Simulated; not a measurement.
Mo$_{2}$Cl$_{2}$N:
```
CELL_PARAMETERS angstrom
      3.14783     0.00000     0.00000
     -1.57391     2.72610     0.00000
      0.00000     0.00000    38.00000
ATOMIC_POSITIONS crystal
  Cl 0.00000 0.00000 0.42146
  Mo 0.66667 0.33333 0.47069
  N  0.00000 0.00000 0.50000
  Mo 0.33333 0.66667 0.52931
  Cl 0.00000 0.00000 0.57854
```
The layer is periodic in x and y and isolated along z.

Relaxed with PBE. Special points in fractions of this cell's reciprocal vectors: Γ (0.000, 0.000, 0.000); M (0.500, 0.000, 0.000); K (0.333, 0.333, 0.000).

Question: List the band energies nearest the Fermi level at these points for the unnamed program at the PBE with spin–orbit coupling level (PAW).

Answer: In eV from the Fermi level; about four levels below and three above (degenerate sets whole), none deeper than 8.9 eV; points with the same levels are listed once.

| k | below | above |
|---|---|---|
| Γ | -0.75 -0.75 -0.72 -0.72 | 0.47 0.47 0.98 0.98 |
| M | -3.61 -3.61 -0.02 -0.02 | 0.35 0.35 0.44 0.44 |
| K | -2.21 -2.21 -2.12 -2.12 | 0.06 0.06 0.33 0.33 0.33 0.33 |

Space group P-3m1 (M2XT2 MXene (hcp sites)-type). The layer was typed in or built on a layer type; whether it exists free-standing was not checked. Symmetry was held in the PBE relaxation; whether a distortion lowers the energy is not shown. The workflow began spin-polarised and lost its moments.

Potentials: the later of the program's two PAW sets.
